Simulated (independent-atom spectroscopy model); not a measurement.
Model calculation of the refractive index n = 1 − δ + i β from Henke atomic scattering factors, independent atoms; the tables cover 30 eV to 30 keV.

The intended calculation: K₂Na₂MoW₃O₁₂, density 6.216 g/cm³, photon energy 1253.6 eV.

Question: This was typed. What does the program do?

```yaml
formula: K2Na2MoW3O12
density: -6.216   # g/cm3
photon_energy: 1253.6   # eV
```

Answer: It refuses the input: density must be positive. The density has a minus sign. The sound input gives δ = 5.659e-04 and β = 1.317e-04.
